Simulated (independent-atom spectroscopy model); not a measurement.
## X-ray reflectivity of TiO₂ / CeO₂ / BN / Si

Simulated: specular X-ray reflectivity by Parratt recursion with Névot-Croce roughness and Henke factors; no beam divergence or background; θ is the grazing angle of incidence, not 2θ. Photon energy 8047.8 eV; layers from the top.

```
layer  density (g/cm³)  thickness (nm)  roughness of its top (nm)
 TiO₂             3.67            30.7                       0.88
 CeO₂             6.95            17.4                       0.18
   BN             1.94            15.9                       0.39
   Si             2.33       substrate                       0.79
```

(θ (°), log₁₀ R): (0.070, -0.01), (0.090, -0.02), (0.110, -0.02), (0.130, -0.02), (0.150, -0.03), (0.170, -0.04), (0.190, -0.04), (0.210, -0.05), (0.230, -0.07), (0.250, -0.10), (0.270, -0.19), (0.290, -0.88), (0.310, -0.51), (0.330, -0.48), (0.350, -1.22), (0.370, -1.16), (0.390, -0.94), (0.410, -1.36), (0.430, -1.85), (0.450, -2.00), (0.470, -3.27), (0.490, -1.71), (0.510, -1.46), (0.530, -1.68), (0.550, -2.48), (0.570, -3.24), (0.590, -2.47), (0.610, -2.61), (0.630, -2.86), (0.650, -2.39), (0.670, -2.23), (0.690, -2.50), (0.710, -3.03), (0.730, -2.56), (0.750, -2.34), (0.770, -2.51), (0.790, -3.13), (0.810, -4.47), (0.830, -3.53), (0.850, -3.70), (0.870, -5.31), (0.890, -3.27), (0.910, -2.83), (0.930, -2.78), (0.950, -3.03), (0.970, -3.43), (0.990, -3.29), (1.010, -3.16), (1.030, -3.38), (1.050, -4.12), (1.070, -4.33), (1.090, -3.82), (1.110, -3.88), (1.130, -4.12), (1.150, -3.72), (1.170, -3.36), (1.190, -3.27), (1.210, -3.42), (1.230, -3.78), (1.250, -4.04)

The reflectivity stays below one half from 0.29° on. Away from its ends the grid shows 11 minima deeper than 0.02 in log₁₀ R, and log₁₀ R is -4.0 at 1.25°. Above the critical angle this step would barely resolve the fastest fringes.
